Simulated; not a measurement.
Task: Al3Pt2 (La2O3 or Ni2Al3 type, space group No. 164) is relaxed with the unnamed program at the PBE level (PAW). What lattice parameters of the conventional cell result?

Result: a = 4.243 Å, c = 5.230 Å.

Task: Give the free coordinates with the occupied sites.

Result: In one choice of origin and axes:

| atom | site | symmetry | x | y | z |
|---|---|---|---|---|---|
| Al | 1a | -3m. | 0.0000 | 0.0000 | 0.0000 |
| Al | 2d | 3m. | 0.6667 | 0.3333 | 0.3530 |
| Pt | 2d | 3m. | 0.3333 | 0.6667 | 0.1668 |

Space group P-3m1 (La2O3 or Ni2Al3 type). The first step of the workflow began from a Materials Project structure, measured or hypothetical; the Crystallography Open Database copy checked does not list it. Whether it is the stable phase at ambient conditions was not checked. The cell was relaxed with PBE under the symmetry of its start; its stability against distortions is not shown here. The run is not spin-polarised. Axis ratios of metals converge slowly with the k-mesh, so a and c are less sure than the volume. Spin–orbit coupling is left out wherever it is not named.

Potentials: the later of the program's two PAW sets.
